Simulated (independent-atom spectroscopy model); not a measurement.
# Ce₂SeN₂: electron backscattering and penetration

Material: Ce₂SeN₂, density 6.89 g/cm³ (from a DFT-relaxed cell). Monte Carlo simulation with 6000 electron tracks, free-atom Dirac elastic cross sections and the Joy-Luo stopping power; no straggling, secondaries or channelling.

Beam tilt 0° from the normal.

```tsv
beam (keV)	backscatter coefficient	mean exit energy / beam energy	depth holding 99 % of tracks (nm)	median deposition depth (nm)	radius holding 90 % of exits (nm)
2	0.36	0.72	45	13	20
5	0.38	0.72	160	47	78
15	0.39	0.73	880	260	480
```

Run: 0.76 s of CPU time on 1 thread of Intel(R) Xeon(R) Processor @ 2.60GHz (shared host), peak memory 0.87 GiB.
